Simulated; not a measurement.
Clean, relaxed (001) surface of Ti₂C, space group R-3m (No. 166) (top face towards +c; atoms held fixed, by place in the list: 1, 2, 3):

```xyz
6
Lattice="3.0835 0.0000 0.0000 -1.5418 2.6704 0.0000 0.0000 0.0000 24.1051" Properties=species:S:1:pos:R:3 pbc="T T T"
Ti    0.0000    1.7803    8.5000
C     0.0000    0.0000    9.6389
Ti    1.5418    0.8901   10.7778
Ti    0.0000    0.0000   13.2943
C     1.5418    0.8901   14.4704
Ti    0.0000    1.7803   15.5602
```

The calculation used an electronic-structure code, DFT PBE, scalar-relativistic, plane waves, PAW. Cutoff 420 eV; k points 12×12×1 on the computed 6-atom cell (Γ-centred); Gaussian smearing, width 0.10 eV; no spin polarisation. The cell repeats along c with a dipole correction in the vacuum.

F (atom) is put at the hollow (Ti-Ti-Ti) at (0.00, 0.00) site, one adsorbate per 8.2 Å², and relaxed. The adsorption energy is E(slab + adsorbate) − E(slab) − E(free adsorbate, spin-polarised where open-shell). Heights count from the highest slab atom after relaxation. Bonded neighbours lie within 1.25 times the sum of covalent radii (1.35 for H) and, on that scale, within 12 % of the closest. With the adsorbate the cell is lengthened along c to keep the vacuum.

**Question.** How strongly does it bind, and where does its anchoring atom end?

**Answer.** -6.69 eV; at (0.00, 0.00), 3 bonded neighbours (Ti).

**Question.** How high does its anchoring atom sit over the highest slab atom, and what is the shortest contact with the surface?

**Answer.** 1.24 Å; F–Ti 2.17 Å.

**Question.** The clean face has a work function of 4.51 eV. How does the adsorbate change it?

**Answer.** By +0.37 eV.

Each end is the local minimum or symmetric point that its start leads to. The slab is only 7.1 Å thick, so the energies aren't converged with thickness.

Spin polarisation was left out, and a magnetic state may lie lower.

Wall times, where recorded: PBE relaxation (4 runs, 6 to 7 atoms), 26 s to 2.6 min each on one thread of Intel Xeon 6975P-C (Granite Rapids); PBE cell relaxation (3 atoms), 68 s on one thread of Intel Xeon 6975P-C (Granite Rapids); PBE single point, 8 min on one thread (processor not recorded). This isn't a like-for-like benchmark. Some hosts were shared, and the program was a development build.
